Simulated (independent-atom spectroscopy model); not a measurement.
**X-ray reflectivity of TaN / WO₃ / Al₂O₃**

Simulated: specular X-ray reflectivity by Parratt recursion with Névot-Croce roughness and Henke factors; no beam divergence or background; θ is the grazing angle of incidence, not 2θ. Photon energy 8047.8 eV; layers from the top.

| layer | density (g/cm³) | thickness (nm) | roughness of its top (nm) |
| --- | --- | --- | --- |
| TaN | 13 | 35.4 | 0.31 |
| WO₃ | 6.34 | 15.4 | 0.61 |
| Al₂O₃ | 3.95 | substrate | 0.12 |

```
θ (°)  log₁₀ R
 0.07    -0.01
 0.09    -0.01
 0.11    -0.02
 0.13    -0.02
 0.15    -0.02
 0.17    -0.03
 0.19    -0.03
 0.21    -0.03
 0.23    -0.04
 0.25    -0.04
 0.27    -0.05
 0.29    -0.05
 0.31    -0.06
 0.33    -0.07
 0.35    -0.08
 0.37    -0.09
 0.39    -0.10
 0.41    -0.13
 0.43    -0.17
 0.45    -0.26
 0.47    -0.49
 0.49    -0.62
 0.51    -0.89
 0.53    -1.03
 0.55    -1.00
 0.57    -1.17
 0.59    -1.49
 0.61    -1.43
 0.63    -1.30
 0.65    -1.47
 0.67    -1.88
 0.69    -1.82
 0.71    -1.61
 0.73    -1.68
 0.75    -1.95
 0.77    -2.17
 0.79    -2.10
 0.81    -1.98
 0.83    -1.96
 0.85    -2.10
```

The reflectivity stays below one half from 0.47° on. Away from its ends the grid shows 4 minima deeper than 0.02 in log₁₀ R, and log₁₀ R is -2.1 at 0.85°.
